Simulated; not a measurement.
**NbCoO₄: a bulk modulus from differences**

The cell was found from a structure generator's guess, not taken from experiment.

The calculation used DFT PBE, scalar-relativistic, plane waves, PAW. Plane waves to 420 eV, an 8×8×10 mesh through Γ for the 6-atom cell and 0.10 eV Gaussian smearing; no spin polarisation.

```yaml
crystal:
  lattice:
    - [3.20208, -3.24116, 0.00000]
    - [3.20208, 3.24116, 0.00000]
    - [0.00000, 0.00000, 3.00726]
  atoms:
    - { symbol: Nb, position: [0.00000, 0.00000, 0.00000] }
    - { symbol: Co, position: [0.50000, 0.50000, 0.50000] }
    - { symbol: O, position: [0.31157, 0.31157, 0.00000] }
    - { symbol: O, position: [0.68843, 0.68843, 0.00000] }
    - { symbol: O, position: [0.20328, 0.79672, 0.50000] }
    - { symbol: O, position: [0.79672, 0.20328, 0.50000] }
```

The cell was set to several volumes, with shape and atoms relaxed at each where symmetry leaves them free. Pressure is positive in compression, and energies count from the lowest row. No row has a gap on its mesh.

```
row  V (Å³/atom)  P (GPa)  ΔE (meV/atom)
  1        9.155    38.85          133.5
  2        9.467        ?              ?
  3        9.779    16.02           29.2
  4       10.091     7.29            6.9
  5       10.404     0.00            0.0
  6       10.716    -6.00            6.1
  7       11.028   -10.86           22.8
  8       11.444   -15.64           57.7
```

Problem. Find B = −V·ΔP/ΔV from rows 4 and 6 and from rows 1 and 3, and from the two its slope B′ and its value B0 at zero pressure.

Solution. Rows 4 and 6 give −(10.091 + 10.716)/2 × (-6.00 − (7.29))/(10.716 − 10.091) = 221.2 GPa at a mean pressure of 0.65 GPa. Rows 1 and 3 give −(9.155 + 9.779)/2 × (16.02 − (38.85))/(9.779 − 9.155) = 346.4 GPa at a mean pressure of 27.44 GPa. So B′ = (346.4 − 221.2)/(27.44 − (0.65)) = 4.67 and B0 = 221.2 − 4.67 × (0.65) = 218.2 GPa. A third-order Birch–Murnaghan fit to all the energies gives B0 = 217.6 GPa and B′ = 5.3.

Problem. Estimate the pressure and energy of row 2.

Solution. From row 5, V0 = 10.404 × (1 + (0.00)/218.2) = 10.404 Å³/atom. Murnaghan's form P = (B0/B′)·[(V0/V)^B′ − 1] gives (218.2/4.67) × [(10.404/9.467)^4.67 − 1] = 25.88 GPa; the computed pressure is 26.44 GPa, so the estimate is off by -0.56 GPa. The work of compression from row 3, with the mean of the two pressures, gives ΔE = 29.2 + (25.88 + 16.02)/2 × (9.779 − 9.467)/160.2 × 1000 = 70.0 meV/atom (1 eV/Å³ = 160.2 GPa); the computed value is 70.3 meV/atom.

In such compounds of Co a zero gap at this level may well be an artefact, since no Hubbard U is applied. Trial moments died out on the coarse mesh, so the last step has no spin; another magnetic start might hold. All volumes keep the k mesh of the relaxed cell. A structure relaxed within its symmetry needn't be a true minimum.

Wall-clock times with 6 atoms in the input, where recorded: PBE cell relaxation (2 runs), 74 s to 1.8 min each; PBE fixed-volume relaxation (7 runs), 1.9 to 3.2 min each. They ran on one thread of Arm Neoverse N1. Launch command: `dft run input.yaml --threads 1 --pin off --max-ram 2560MiB --backend cpu --events-out ev --progress --plain --runs-dir out`. This isn't a like-for-like benchmark. The hosts were shared, and the program was a development build.
